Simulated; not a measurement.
A slice through InP (wurtzite). The slice is one period of a (1 -1 0 0) plane (indices of the conventional cell) through atoms, with edges u (4.15 Å) and v (6.81 Å, at 90° to u); positions are given as fractions (u, v).

Method: PBEsol (plane waves to 420 eV, PAW, scalar-relativistic). k mesh 9×9×5. These are valence fields of a PAW run, semicore shells included where kept as valence: close to a nucleus they are smooth pseudo fields. InP was placed on the wurtzite prototype; this metastable polytype is known from nanowires, while bulk InP is zincblende; the measured ambient cells at hand have space group No. 216. InP was relaxed with its symmetry unable to fall.

```
|24554433223344554|
|45554333333334555|
|55544333333334455|
|44433333333333344|
|33322222332222233|
|22222222222222222|
|11111111221111111|
|00000111111110000|
|00000111111110000|
|00001112222111000|
|11111122222211111|
|22222222332222222|
|43333333333333333|
|55443333333333445|
|77654333333334567|
|98764333333334678|
|99864333333334689|
|99864322222234689|
|98764322112234678|
|77653211111123567|
|55443210000123445|
|44432110000112344|
|44432110000112344|
|55433210000123345|
|55543211001123455|
|55544321111234455|
|34554322112234554|
|02554332222334552|
```
Scale: ten equal steps from -1.60 (start of '0') to 1.09 (end of '9'), in the order '0123456789'. Values: log₁₀ of the valence density in e/Å³. The map has 17 points along u (one character each, u = 0 at the left) and 28 along v (v = 0 in the bottom row). The scale is logarithmic, as a density can span decades between atoms and voids.

**Question.** Locate and name the atoms in the plane.

**Answer.** In at (0.00, 0.37); P at (0.00, 0.00).
